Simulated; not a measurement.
According to DFT-r²SCAN with PAW potentials, As₂S₃ in the triclinic phase (P-1; Pearson symbol aP20) relaxes to a = 5.815 Å, b = 8.969 Å, c = 10.600 Å, α = 78.8°, β = 76.8°, γ = 89.9°. As on 2i has 3 nearest neighbours from 2.27 Å (trigonal pyramidal); As on 2i has 3 nearest neighbours from 2.26 Å (trigonal pyramidal); As on 2i has 3 nearest neighbours from 2.26 Å (trigonal pyramidal); As on 2i has 3 nearest neighbours from 2.27 Å (trigonal pyramidal).

It is gapped at this level: 2.19 eV (indirect).

The first step of the workflow began from a Materials Project structure, measured or hypothetical; the Crystallography Open Database files this formula in space group No. 2, but the cells were not matched. Its standing as an ambient phase is unchecked. The r²SCAN relaxation kept the symmetry of its start; whether a distortion lowers the energy is not shown. A crystal of weakly bound layers computed without a dispersion correction: the cell and the soft elastic constants depend strongly on that. Spin–orbit coupling is left out wherever it is not named.

Potentials: the later of the program's two PAW sets.
